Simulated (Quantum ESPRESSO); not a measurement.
Field gradients of N2 from a PBE PAW density (pw.x of a modified build of Quantum ESPRESSO, JTH datasets) with the all-electron reconstruction of Petrilli and co-workers. The input of pw.x:

```
&CONTROL
  calculation = 'scf'
  prefix = 'x'
  pseudo_dir = './pseudo'
  outdir = './out'
  tprnfor = .true.
/
&SYSTEM
  ibrav = 0
  nat = 4
  ntyp = 1
  ecutwfc = 50
  ecutrho = 200
  occupations = 'fixed'
  nbnd = 14
/
&ELECTRONS
  conv_thr = 1e-11
/
ATOMIC_SPECIES
N 14.007 N.GGA_PBE-JTH.UPF
CELL_PARAMETERS angstrom
    4.167229981202     0.000000000000     0.000000000000
   -2.083614990601     3.608927027133     0.000000000000
    0.000000000000     0.000000000000     7.006000000000
ATOMIC_POSITIONS crystal
N      0.333333000000     0.666667000000     0.323220608050
N      0.666666333333     0.333333666667     0.676779391950
N      0.666666333333     0.333333666667     0.823220608050
N      0.333333000000     0.666667000000     0.176779391950
K_POINTS automatic
6 6 3 0 0 0
```
The cell was made here from a computed Materials Project entry: N1 and its equivalents moved by 0.04 Å along (0.00, 0.00, -1.00), space group kept. The parent is N2 in P6₃/mmc; whether this form has been observed was not checked. Stability against distortions was not tested.

Vzz is the sum of three terms, each taken along its main axis: the smooth valence density, the ions (nucleus and frozen core) with the augmentation charges of all other spheres, and the all-electron minus smooth density in the atom's own sphere. The split hangs on the datasets.  Cores are frozen. Against all-electron runs on small test molecules, this scheme's |Vzz| missed by under 1 % on N.

```
site                  smooth valence density  ions and other spheres  own sphere  Vzz (a.u.)
--------------------  ----------------------  ----------------------  ----------  ----------
N (atoms 1, 2, 3, 4)                  -1.756                   1.326  (withheld)  (withheld)
```

Task: What belongs in the gaps?

Result: 
- N (atoms 1, 2, 3, 4), own sphere: -0.913
- N (atoms 1, 2, 3, 4), Vzz (a.u.): -1.343
